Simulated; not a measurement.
Input:

BaF2 (fluorite, Fm-3m), a = b = c = 6.195 Å, α = β = γ = 90.00°; the cell used has 3 atoms.

This is the r²SCAN-relaxed structure.

Question: All from DFT-r²SCAN with PAW potentials, unless another level is named. Estimate the Bader charges.

Answer: Ba +1.72, F -0.86 e.

The r²SCAN relaxation kept the symmetry of its start. Spin–orbit coupling is left out wherever it is not named.

Potentials: the later of the program's two PAW sets.
